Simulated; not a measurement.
CaCd2As2 in space group P-3m1 (No. 164; As on 2d, Cd on 2d, Ca on 1a), PBE (plane waves, PAW). The conduction-band minimum lies at Γ, with 1 equivalent valley. Second derivatives d²E/dk² of the lowest band at one valley (eV·Å²), along Cartesian directions:

| direction | d²E/dk² |
|---|---|
| [100] | 375.5 |
| [010] | 375.5 |
| [001] | 80.04 |
| [110] | 375.5 |
| [101] | 228.4 |
| [011] | 228.3 |

Find the principal effective masses, the density-of-states mass and the conductivity mass.

Off-diagonal terms follow from H_xy = H[110] − (H_xx + H_yy)/2, and m*/mₑ = 7.620 eV·Å² over each eigenvalue: 0.020, 0.020, 0.095. One valley's DOS mass (m₁m₂m₃)^(1/3) = 0.034, conductivity mass 3/(Σ 1/mᵢ) = 0.028 mₑ.

What effective density of states Nc follows at 300 K for parabolic valleys?

Nc = 2.509e19 × 1 × (0.034)^(3/2) ≈ 1.6e17 cm⁻³.

The workflow started from an entry of the Crystallography Open Database (COD). Its standing as an ambient phase is unchecked. The cell was relaxed with PBE under the symmetry of its start; its stability against distortions is not shown here. Scalar-relativistic: spin–orbit coupling is off unless named, which matters more the heavier the elements.

Potentials: the later of the program's two PAW sets.

Edges and masses are those of Kohn–Sham bands, whose gap is no quasiparticle gap.
